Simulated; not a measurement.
Unnamed-code input:

Unnamed-code input:
```yaml
crystal:
  lattice:
    - [2.7595446489, 0.0, 0.0]
    - [-1.3797723244, 2.3898357688, 0.0]
    - [0.0, 0.0, 8.9094120892]
  atoms:
    - { symbol: Re, position: [0.0, 0.0, 0.0] }
    - { symbol: Re, position: [0.0, 0.0, 0.5] }
    - { symbol: Re, position: [0.3333333333, 0.6666666667, 0.25] }
    - { symbol: Re, position: [0.6666666667, 0.3333333333, 0.75] }
kpoints:
  mp_grid: { grid: [17, 17, 5] }
hamiltonian:
  xc: r2scan
  pseudopotentials: { paw: { folder: ./paw }, kind: paw }
scf:
  occupations: { method: gaussian, width: 0.1 }
relax:
  f_tol: 0.01
  max_steps: 60
  cell: { stress_tol: 0.015 }
output: { eigenvalues: true }
```

Output (shortened):

```
Relaxation: its limit of steps is 60 (relax.max_steps)
Pseudopotentials: kind: paw
Pseudopotential: Re, paw, valence charge 15
Functional definition: r2SCAN
Crystal: 4 atoms, lattice volume = 58.756 Å³
Basis set: ecut = 500 eV, 1425 PW (Γ), exchange–correlation on 96×96×288 points (64 copies of the dense FFT grid, shifted against one another)
Bands: 36, of which v1, the nominal top of the filled ones, is band 30 counted from 1 (29 counted from 0)
Symmetry: 24 space group operations
Space group: P63/mmc (ITA 194), of the structure as read, at distance tolerance 3.9e-5 Å
k-points: 99 of 1445
PAW frozen core: Re, regenerated for the run's functional
Initial density: superposition of atomic densities (chi_scale 0.1, normalization cell)
Initial wavefunctions: pseudopotential atomic-orbital guess
Eigensolver: davidson
Functional: x = r2scan, c = r2scan; τ floored in thin density (d = 2e-4 eV/Å³)
all-band conjugate gradients solve this SCF's bands
SCF 1 converged in 8 iterations: F = -43527.540643 eV  dr2 = 1.14e-8
relax step   1: F+E_penalty+E_count = -43527.54064327 eV  Δ(F+E_penalty+E_count) = +0.000e0 eV  max|allowed force component| = 7.170e-17 eV/Å  Δτ_max = 0.0000 Å  P = -0.189 GPa  Ω = 58.756 Å³  (8 SCF iters, dr2 threshold 1.00e-7 eV, accepted)
density extrapolation: transplant  |δρ|_rms = 4.344e-2 e/Å³  SAD shift = 2.358e-3 e/Å³
Crystal: 4 atoms, lattice volume = 58.650 Å³
Initial density: handed on by an earlier stage of this run
Initial wavefunctions: those handed on with the density
SCF 2 converged in 4 iterations: F = -43527.540536 eV  dr2 = 3.89e-8
relax step   2: F+E_penalty+E_count = -43527.54053626 eV  Δ(F+E_penalty+E_count) = +1.070e-4 eV  max|allowed force component| = 5.320e-17 eV/Å  Δτ_max = 0.0000 Å  P = +0.513 GPa  Ω = 58.650 Å³  energy of the carried Pulay correction = +7.847e-6 eV  (4 SCF …
density extrapolation: transplant  |δρ|_rms = 4.347e-2 e/Å³  SAD shift = 1.710e-3 e/Å³
Crystal: 4 atoms, lattice volume = 58.728 Å³
SCF 3 converged in 8 iterations: F = -43527.540665 eV  dr2 = 1.49e-12
relax step   3: F+E_penalty+E_count = -43527.54066529 eV  Δ(F+E_penalty+E_count) = -2.202e-5 eV  max|allowed force component| = 6.361e-17 eV/Å  Δτ_max = 0.0000 Å  P = +0.000 GPa  Ω = 58.728 Å³  energy of the carried Pulay correction = +2.123e-6 eV  (8 SCF iters, accepted)
Crystal: 4 atoms, lattice volume = 58.728 Å³
Initial wavefunctions: pseudopotential atomic-orbital guess (no wavefunctions were taken with the density)
SCF 4 converged in 4 iterations: F = -43527.540664 eV  dr2 = 7.10e-13
relax step   4: F+E_penalty+E_count = -43527.54066365 eV  Δ(F+E_penalty+E_count) = +1.637e-6 eV  max|allowed force component| = 8.211e-17 eV/Å  Δτ_max = 0.0000 Å  P = +0.000 GPa  Ω = 58.728 Å³  stress off target by 2.78e-3 GPa  SCF on the basis re-selected at …
SCF converged after 4 iterations
Stability not checked: this state was not tested for a lower state beside it, because too few of the mixer's solves of this state at the end of the SCF gave a …
Free energy (F): -43527.540664 eV
Harris-Foulkes:  -43527.540664 eV  (|F-HF|=2.18e-11)
Internal energy: -43527.529979 eV  (E = F + TS)
E sigma→0 (E₀):  -43527.535321 eV
Entropy (-TS):   -0.010685 eV (-2.671 meV/atom)
Fermi energy:    24.009900 eV
--- Per-component energies (eV) ---
  E_band       = -342.960444
  E_kinetic    = 2094.132963
  E_local      = -3084.262249  (includes V_loc(G=0)·N_el)
  E_nonlocal   = 324.745835
  E_hartree    = 1079.372933
  E_xc         = -1348.424538
  E_vxc        = -1284.389203  (∫ρ·V_xc dr)
  E_paw        = -34948.292549  (= ΣΔE_a)
  E_vpaw       = -619.022497  (= ΣTr[D̂ρ^β])
  E_aug_tail   = 0.000067  (compensation charges beyond the density's cutoff)
  E_vtau       = 67.088787  (kinetic-family band-sum trace: ∫τ·v_τ [+ j·A + Jᵃ·Aᵃ] dr)
  E_ewald      = -7642.918286
  E_core_change = -1.884154  (= ΣΔE_core)
  E_smearing   = -0.010685  (= −TS)
  E_closure    =  0.000000  (closes the sum)
  Σ components = -43527.540664   (vs F -43527.540664, Δ=0.00e0)
--- Forces (eV/Å), atoms counted from 1 ---
  atom   1  Re     0.00000000     0.00000000     0.00000000
  atom   2  Re     0.00000000     0.00000000     0.00000000
  atom   3  Re     0.00000000     0.00000000     0.00000000
  atom   4  Re     0.00000000     0.00000000     0.00000000
  max |Σ_I F_I| component: 3.70e-17 eV/Å
--- Stress (GPa, compression-positive) ---
       -0.001048       0.000000       0.000000
        0.000000      -0.001048       0.000000
        0.000000       0.000000       0.002779
  P = ⅓ Tr σ = 0.0002 GPa (0.002 kbar)
  The stress holds the Pulay correction. Without it, at fixed plane waves, as pw.x and ABINIT print it: P = -0.0117 GPa
  The stress includes an estimate of the error left by incomplete SCF convergence (largest component  0.0000 GPa …
--- Band table (eV; the first three rows and the last of 99) ---
  k-point 0: bands = ["-57.8733", "-57.8243", "-57.7754", "-57.7257", "-19.7698", "-19.1688", "-19.0658", "-18.6221", "-18.6221", "-18.5302", "-18.5302", "-18.5279", "-18.5279", "-18.4345", "-18.4345", "-18.4175", "13.5367", "15.9867", "16.0516", "16.9674", …
  k-point 1: bands = ["-57.8702", "-57.8324", "-57.7672", "-57.7289", "-19.7390", "-19.3293", "-18.9009", "-18.6176", "-18.6176", "-18.5580", "-18.5580", "-18.5000", "-18.5000", "-18.4528", "-18.4392", "-18.4392", "13.6636", "15.3080", "16.5742", "16.9732", …
  k-point 2: bands = ["-57.8611", "-57.8474", "-57.7520", "-57.7382", "-19.6493", "-19.5082", "-18.7102", "-18.6044", "-18.6044", "-18.5839", "-18.5839", "-18.5545", "-18.4737", "-18.4737", "-18.4527", "-18.4527", "14.0324", "14.6050", "16.8717", "16.9667", …
  k-point 98: bands = ["-57.7305", "-57.7304", "-57.6806", "-57.6804", "-19.4700", "-19.4639", "-19.4074", "-19.3501", "-19.2307", "-19.2070", "-19.1457", "-19.1010", "-18.8108", "-18.7934", "-18.7499", "-18.6910", "18.6846", "18.6942", "19.2609", "19.3485", …
  band table: 36 of 36 bands, residual norms ≤ 1.0e-3 eV
--- Relaxed structure (3 steps of the walk, 2 accepted, 1 SCFs on fresh bases) ---
  F+E_penalty+E_count = -43527.54066365 eV   max|allowed force component| = 8.211e-17 eV/Å   (the final SCF, on the basis selected at the relaxed cell)
to start a new deck from the relaxed geometry:
  cell:  # Å, volume = 58.7276 Å³
    - [2.7589035702902978, -2.88607972930133e-11, 0.0]
    - [-1.3794517851201544, 2.3892805784774147, 0.0]
    - [0.0, 0.0, 8.909195653925451]
  atoms:
    - { symbol: Re, position: [0.0, 0.0, 0.0] }
    - { symbol: Re, position: [0.0, 0.0, 0.5000000000000001] }
    - { symbol: Re, position: [0.33333333333333337, 0.6666666666666667, 0.25000000000000006] }
    - { symbol: Re, position: [0.6666666666666669, 0.33333333333333337, 0.7500000000000002] }
```

Cost: very roughly 70 core-seconds on shared cores.

Space group P6_3/mmc (dhcp (α-La type)). The first step of the workflow began from a Materials Project structure, measured or hypothetical. Its sites differ from those of the usual phase in this space group: another stacking or structure type. Symmetry was held in the r²SCAN relaxation; whether a distortion lowers the energy is not shown. No spin polarisation was allowed. Scalar-relativistic: spin–orbit coupling is off unless named, which matters more the heavier the elements.

Potentials: the earlier of the program's two PAW sets. The files were generated under PBE; for other functionals the program regenerates the frozen cores, and for LDA and PBEsol the local potential too.

The unnamed code is a plane-wave DFT program.
